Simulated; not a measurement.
Si$_{2}$Mo (MoSi2 or CaC2 type, space group No. 139) under volume change, plane-wave PAW LDA, shape and atoms relaxed at each volume.

| V (Å³/atom) | E − E(relaxed) (meV/atom) | P (GPa) |
|---|---|---|
| 11.887 | 87.9 | 26.06 |
| 12.279 | 36.9 | 15.94 |
| 12.671 | 8.7 | 7.33 |
| 13.062 | 0.0 | 0.00 |
| 13.454 | 7.8 | -6.23 |
| 13.846 | 29.7 | -11.52 |
| 14.238 | 63.5 | -16.00 |

What does a third-order Birch–Murnaghan fit give for V₀, B₀ and B′?

V₀ = 13.06 Å³/atom, B₀ = 225 GPa, B′ = 4.4.

Space group I4/mmm (MoSi2 or CaC2 type). Symmetry was held in the LDA relaxation. The run is not spin-polarised.

Potentials: the earlier of the program's two PAW sets. The files were generated under PBE; for other functionals the program regenerates the frozen cores, and for LDA and PBEsol the local potential too.
